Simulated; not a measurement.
Co:
```yaml
crystal:
  lattice:
    - [2.45611, 0.00000, 0.00000]
    - [-1.22806, 2.12705, 0.00000]
    - [0.00000, 0.00000, 3.96819]
  atoms:
    - { symbol: Co, position: [0.66667, 0.33333, 0.25000] }
    - { symbol: Co, position: [0.33333, 0.66667, 0.75000] }
```

Relaxed with PBEsol. The run started spin-polarised and ended ferromagnetic. Special points in fractions of this cell's reciprocal vectors: Γ (0.000, 0.000, 0.000); M (0.500, 0.000, 0.000); K (0.333, 0.333, 0.000); A (0.000, 0.000, 0.500); L (0.500, 0.000, 0.500); H (0.333, 0.333, 0.500).

### Question
List the band energies nearest the Fermi level at these points for PBEsol (plane waves, PAW).

### Answer
In eV from the Fermi level; about four levels below and three above (degenerate sets whole), none deeper than 8.9 eV; … stands for higher levels left out; points with the same levels are listed once.

```
k                            below                above
---  -----------------------------  -------------------
Γ ↑  -1.92 -1.92 -0.71 -0.71 -0.24                    …
M ↑        -2.21 -0.57 -0.46 -0.41          1.40 3.50 …
K ↑        -1.92 -0.83 -0.83 -0.70               4.61 …
A ↑        -1.05 -1.05 -1.05 -1.05                    …
L ↑        -1.02 -1.02 -0.47 -0.47          1.57 1.57 …
H ↑        -1.88 -1.88 -0.66 -0.66          5.87 5.87 …
Γ ↓  -0.66 -0.66 -0.22 -0.21 -0.21          1.12 1.12 …
M ↓        -2.01 -1.23 -1.13 -0.68       1.26 1.41 1.44
K ↓        -2.87 -1.50 -1.50 -0.36       0.96 0.96 1.14
A ↓        -1.13 -1.13 -1.13 -1.13  0.75 0.75 0.75 0.75
L ↓        -2.58 -2.58 -0.09 -0.09  0.22 0.22 1.37 1.37
H ↓        -1.88 -1.88 -0.22 -0.22  1.15 1.15 6.57 6.57
```

Space group P6_3/mmc (hcp (Mg type)). Symmetry was held in the PBEsol relaxation. The final state is ferromagnetic, chosen from 5 collinear starts compared on coarse meshes (ties went to the first, and starts can fall back to one state), not a proven ground state. Textbook magnetic order: ferromagnetic.

Potentials: the later of the program's two PAW sets.
